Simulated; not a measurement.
**WC-type AcB**

The computed numbers are results of r²SCAN, scalar-relativistic (no spin polarisation) in a plane-wave PAW code at 600 eV, Γ-centred 10×10×10 mesh, 0.05 eV Gaussian smearing. The datasets are the program's generated set soft_2.

```cif
data_structure
_symmetry_space_group_name_H-M 'P-6m2'
_symmetry_Int_Tables_number 187
_cell_length_a 4.1327
_cell_length_b 4.1327
_cell_length_c 3.4202
_cell_angle_alpha 90.000
_cell_angle_beta 90.000
_cell_angle_gamma 120.000
_cell_volume 50.59
loop_
_atom_site_label
_atom_site_type_symbol
_atom_site_symmetry_multiplicity
_atom_site_Wyckoff_symbol
_atom_site_fract_x
_atom_site_fract_y
_atom_site_fract_z
_atom_site_occupancy
Ac1 Ac 1 a 0.00000 0.00000 0.00000 1
B1 B 1 f 0.66667 0.33333 0.50000 1
```

The cell came from substitution into a structure type; whether the compound takes it is for experiment to say.

The cell above was scaled in volume, and shape and atoms were relaxed at each volume within its symmetry. Energies are counted from the cell above.

| V (Å³/atom) | ΔE (meV/atom) | P from the stress (GPa) |
| --- | --- | --- |
| 24.283 | 7.21 | 2.37 |
| 24.789 | 1.72 | 1.13 |
| 25.295 | 0.00 | 0.00 |
| 25.800 | 1.69 | -1.03 |
| 26.306 | 6.50 | -1.98 |
| 27.065 | 19.03 | -3.25 |

Q: Do the energies and the pressures agree? Compare −ΔE/ΔV between neighbouring points (1 meV/Å³ = 0.1602 GPa) with the mean of their pressures.

A: 
| interval (Å³/atom) | −ΔE/ΔV (GPa) | mean P (GPa) |
| --- | --- | --- |
| 24.28 to 24.79 | 1.7 | 1.8 |
| 24.79 to 25.29 | 0.5 | 0.6 |
| 25.29 to 25.80 | -0.5 | -0.5 |
| 25.80 to 26.31 | -1.5 | -1.5 |
| 26.31 to 27.07 | -2.6 | -2.6 |
They differ by 0.03 GPa at most.

Q: What do the two routes give for V0, B0 and B0′?

A: A third-order Birch–Murnaghan fit of the energies: V0 = 25.29 Å³/atom, B0 = 54 GPa, B0′ = 3.5. A polynomial of P in ln V, with B = −dP/d ln V at P = 0: V0 = 25.29 Å³/atom, B0 = 54 GPa, B0′ = 3.6.

B0·V0 = 54.2 GPa × 25.29 Å³ = 8.56 eV/atom sets the scale: near the minimum ΔE ≈ ½ B0 V0 x², with x = V/V0 − 1, and a pressure of 0.5 GPa squeezes the volume by about 1 %. At the ends of the curve: x = −4.0 % predicts 6.8 meV/atom and the run gives 7.2; x = +7.0 % predicts 21.1 meV/atom and the run gives 19.0. Compression costs more and expansion less than the parabola says, since the crystal stiffens as it shrinks; B0′ measures that.

For elements this heavy, spin–orbit coupling would shift levels and gaps; it isn't included here. The run is a metal.

Wall-clock times with 2 atoms in the input, where recorded: r2SCAN fixed-volume relaxation (5 runs), 61 to 66 s each; r2SCAN single point, 1.8 min. They ran on 2 threads (processor not recorded). This isn't a like-for-like benchmark. The program was a development build.
